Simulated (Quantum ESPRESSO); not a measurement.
SrCa(HI)$_{2}$, space group P4mm (No. 99):

```
CELL_PARAMETERS angstrom
      4.14232     0.00000     0.00000
      0.00000     4.14232     0.00000
      0.00000     0.00000     9.88800
ATOMIC_POSITIONS crystal
  Sr 0.00000 0.50000 0.12987
  Ca 0.50000 0.00000 0.87152
  H  0.50000 0.50000 0.99301
  H  0.00000 0.00000 0.99301
  I  0.00000 0.50000 0.71459
  I  0.50000 0.00000 0.29800
```
The cell was made here from a computed Materials Project entry: one of 2 Ca replaced by Sr, cell and atoms relaxed (PBE without dispersion, pw.x of a modified build of Quantum ESPRESSO, symmetry kept). The parent is CaHI in P4/nmm; whether this form has been observed was not checked. The swapped cell is a model, not a known phase. Stability against distortions was not tested. The layers lie 4.1 Å apart; this gap hangs on dispersion, and neither it nor the stacking was checked against the measured crystal.

```
site  Wyckoff letter  site symmetry
----  --------------  -------------
Sr                 a            4mm
Ca                 b            4mm
H                  c            2mm
I1                 a            4mm
I2                 b            4mm
```

Cores are frozen. Sr, Ca, I had no test against all-electron runs. Spin–orbit coupling is left out, a limit on I.

Where does symmetry force the field gradient to vanish or to be axial, and what does PBE PAW (JTH datasets; density from pw.x of Quantum ESPRESSO, gradients reconstructed from it by a script) give?


```json
[
 {"site": "Sr", "by symmetry": "axial, η = 0 (an axis of order 3 or more)", "Vzz (a.u.)": "0.256", "η_Q": "0.00"},
 {"site": "Ca", "by symmetry": "axial, η = 0 (an axis of order 3 or more)", "Vzz (a.u.)": "0.161", "η_Q": "0.00"},
 {"site": "H", "by symmetry": "η is free", "Vzz (a.u.)": "under 0.02", "η_Q": "–"},
 {"site": "I1", "by symmetry": "axial, η = 0 (an axis of order 3 or more)", "Vzz (a.u.)": "-0.479", "η_Q": "0.00"},
 {"site": "I2", "by symmetry": "axial, η = 0 (an axis of order 3 or more)", "Vzz (a.u.)": "0.054", "η_Q": "0.00"}
]
```
